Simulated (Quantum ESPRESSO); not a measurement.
```
CELL_PARAMETERS angstrom
      4.22721     0.00000     0.00000
      0.00000     4.22721     0.00000
      0.00000     0.00000     4.68777
ATOMIC_POSITIONS crystal
  C  0.50000 0.50000 0.50000
  C  0.00000 0.00000 0.00000
  O  0.30483 0.69517 0.50000
  O  0.69517 0.30483 0.50000
  O  0.80483 0.80483 0.00000
  O  0.19517 0.19517 0.00000
```
The geometry is a computed Materials Project entry, not a measured one. It is CO2 in P4₂/mnm; whether this form has been observed was not checked. Stability against distortions was not tested. Forces on the atoms reach 0.10 eV/Å at this level.

With PBE (a modified build of Quantum ESPRESSO; gradients by PAW reconstruction on its ground state; JTH PAW datasets, 22.5 Ha):

```csv
quantity,PBE
Vzz C (a.u.),-0.514
Vzz O (a.u.),0.724
```

Cores are frozen. Against all-electron runs on small test molecules, this scheme's |Vzz| missed by +9 % on C, −2 to +6 % on O.

What does the LDA, on its own JTH datasets and the same geometry, give?


```csv
quantity,LDA,LDA − PBE
Vzz C (a.u.),-0.501,+0.014
Vzz O (a.u.),0.655,-0.069
```

As single numbers, gradients under 0.02 a.u. lie near what cutoff and mesh leave (some 0.003 a.u. in our sweeps).
